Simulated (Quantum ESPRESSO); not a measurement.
Field gradients of AlGaN$_{2}$ from a PBE PAW density (pw.x of a modified build of Quantum ESPRESSO, JTH datasets) with the all-electron reconstruction of Petrilli and co-workers, 25 Ha, k-mesh 8×8×5 through Γ:

```
CELL_PARAMETERS angstrom
      3.17329     0.00000     0.00000
     -1.58664     2.74815     0.00000
      0.00000     0.00000     5.14259
ATOMIC_POSITIONS crystal
  Ga 0.66667 0.33333 0.50173
  Al 0.33333 0.66667 0.99976
  N  0.66667 0.33333 0.88720
  N  0.33333 0.66667 0.37132
```
The cell was made here from a computed Materials Project entry: one of 2 Al replaced by Ga, cell and atoms relaxed (PBE without dispersion, pw.x of Quantum ESPRESSO, symmetry kept). The parent is AlN in P6₃mc. The swapped cell is a model, not a known phase. Stability against distortions was not tested.

Vzz is the sum of three terms, each taken along its main axis: the smooth valence density, the ions (nucleus and frozen core) with the augmentation charges of all other spheres, and the all-electron minus smooth density in the atom's own sphere. The split hangs on the datasets.  Cores are frozen. Against all-electron runs on small test molecules, this scheme's |Vzz| missed by −8 % on Ga, −7 % on Al, under 1 % on N.

```tsv
site	smooth valence density	ions and other spheres	own sphere	Vzz (a.u.)
Ga (atom 1)	0.030	-0.029	?	?
Al (atom 2)	-0.025	0.030	?	?
N1 (atom 3)	0.019	0.062	?	?
N2 (atom 4)	-0.010	-0.057	?	?
```

Some entries are withheld; supply them.


- Ga (atom 1), own sphere: 0.106
- Ga (atom 1), Vzz (a.u.): 0.107
- Al (atom 2), own sphere: 0.021
- Al (atom 2), Vzz (a.u.): 0.026
- N1 (atom 3), own sphere: 0.102
- N1 (atom 3), Vzz (a.u.): 0.183
- N2 (atom 4), own sphere: -0.084
- N2 (atom 4), Vzz (a.u.): -0.151
